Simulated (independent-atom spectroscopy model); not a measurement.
Calculated thin-foil intensities (RBEB ionisation, xraylib yields and rates) for an ideal detector. Only a fixed set of main lines is modelled (Kα, Kβ; from Sc Lℓ, Lη, Lα, Lβ1-4,6,15, Lγ1-3; from Gd Mα and Mβ, which are rough), and Siegbahn partners within 80 eV are merged at their weighted mean. Lines under 0.5 % are left out. Conditions: 100 keV beam, spectrum up to 20 keV.

Problem. Every element of the compound shows at least one peak. Which elements are present, and in what ratio?

| energy (keV) | relative intensity |
| --- | --- |
| 0.884 | 4.2 |
| 0.907 | 1.5 |
| 1.012 | 74.8 |
| 1.035 | 29.1 |
| 1.107 | 3.9 |
| 2.010 | 100.0 |
| 2.136 | 4.4 |
| 5.177 | 2.7 |
| 5.817 | 0.77 |
| 5.843 | 64.9 |
| 6.438 | 4.3 |
| 6.457 | 28.5 |
| 6.571 | 6.1 |
| 6.617 | 0.62 |
| 6.844 | 10.9 |
| 7.484 | 4.9 |
| 7.784 | 2.5 |
| 8.631 | 60.3 |
| 9.572 | 8.3 |

In this model the signal per atom, relative to the largest, is 1.00 for the peak at 1.012, 0.892 for the peak at 2.010, 0.868 for the peak at 5.843.

Solution. Eu₂Zn₂P₃. Assignments: 0.884 Zn Lℓ, 0.907 Zn Lη, 1.012 Zn Lα1,2, 1.035 Zn Lβ1, 1.107 Zn Lβ3,4, 2.010 P Kα1,2, 2.136 P Kβ1,3, 5.177 Eu Lℓ, 5.817 Eu Lη, 5.843 Eu Lα1,2, 6.438 Eu Lβ4, 6.457 Eu Lβ1, 6.571 Eu Lβ3, 6.617 Eu Lβ6, 6.844 Eu Lβ2,15, 7.484 Eu Lγ1, 7.784 Eu Lγ2,3, 8.631 Zn Kα1,2, 9.572 Zn Kβ1,3. Intensity over signal per atom gives Zn 74.8/1.00 ≈ 75, P 100.0/0.892 ≈ 110, Eu 64.9/0.868 ≈ 75, in the ratio 2 : 3 : 2.
